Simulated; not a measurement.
# antiNiAs-structured AcBi

Level of theory: DFT, PBEsol, scalar-relativistic, no spin polarisation; plane waves to 600 eV with PAW datasets, Γ-centred 8×8×4 mesh, 0.05 eV Gaussian smearing; PAW files: the program's generated set soft_2.

```
CELL_PARAMETERS angstrom
4.73005 0.00000 0.00000
-2.36503 4.09634 0.00000
0.00000 0.00000 8.05556
ATOMIC_POSITIONS crystal
Ac 0.33333 0.66667 0.25000
Ac 0.66667 0.33333 0.75000
Bi 0.00000 0.00000 0.00000
Bi 0.00000 0.00000 0.50000
```

The start was a prototype's sites filled with these elements, not a measured cell.

The cell is relaxed to zero pressure at this level.

The cell has space group P6_3/mmc (read at 0.01 Å). In it the stress is 0.09, 0.09, 0.10, 0.00, 0.00, 0.00 GPa and the largest force component 0.000 eV/Å. Each change below starts from this cell, without further relaxation. Stress is in GPa, positive in compression, in the order xx, yy, zz, yz, xz, xy; energies are counted from the cell above and are free energies with the smearing's entropy, which match forces and stress in a metal.

Task: What happens when atom 2 (Ac) is moved by 0.12 Å along x?

Result: The energy changes by 32.9 meV per cell, and the force on it along the shift is -0.548 eV/Å (−F/u = 4.57 eV/Å²). Stress: 0.16, 0.15, 0.30, 0.00, 0.00, -0.50.
| atom | Fx (eV/Å) | Fy | Fz |
| --- | --- | --- | --- |
| Ac1 | -0.034 | 0.001 | 0.000 |
| Ac2 | -0.548 | 0.052 | 0.000 |
| Bi3 | 0.291 | -0.027 | 0.032 |
| Bi4 | 0.291 | -0.027 | -0.032 |
In a harmonic crystal the energy would rise by −½F·u = ½ × 4.57 × 0.12² eV = 32.9 meV, which matches.

Task: What stress follows from an engineering strain of -2 % in yz, atoms carried along?

Result: 0.10, 0.13, 0.15, 0.67, 0.00, 0.00 GPa; the energy changes by 6.6 meV per cell.
The change of the stress over the strain gives a clamped-atom stiffness of about 34 GPa for this component.
In a harmonic crystal the energy would rise by V(½Cε² − σ₀ε), with σ₀ the stress of the unstrained cell, = 6.6 meV, which matches.

Scalar-relativistic only: spin–orbit splittings of the heavy atoms' levels are missing.

Run times: 3 timed runs behind this (PBEsol single point; inputs of 4 atoms) needed 14 to 25 s of wall time each, on 4 threads (processor not recorded). The program was a development build.
